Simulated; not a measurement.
Consider the following.

CsCl:
```
CsCl
1.0
    0.00000     3.50312     3.50312
    3.50312     0.00000     3.50312
    3.50312     3.50312     0.00000
Cs Cl
1 1
Direct
  0.00000   0.00000   0.00000
  0.50000   0.50000   0.50000
```

This is the r²SCAN-relaxed structure.

Q: All from r²SCAN in a plane-wave PAW code, unless another level is named. Estimate the electron effective mass.

A: 0.42 mₑ (isotropic).

Q: Predict the hole effective mass with spin–orbit coupling.

A: 1.4, 1.4, 11 mₑ (principal values).

Q: Give the valence-band maximum.

A: at X.

Q: And the conduction-band minimum?

A: at Γ.

Space group Fm-3m (rock salt). The first step of the workflow began from a Materials Project structure, measured or hypothetical; the Crystallography Open Database files this formula in space group No. 225, but the cells were not matched. It is not the phase usual at ambient conditions (space group No. 221). The r²SCAN relaxation kept the symmetry of its start; its stability against distortions is not shown here. Spin–orbit coupling is left out wherever it is not named.

Potentials: the earlier of the program's two PAW sets.

Edges and masses are those of Kohn–Sham bands, whose gap is no quasiparticle gap.
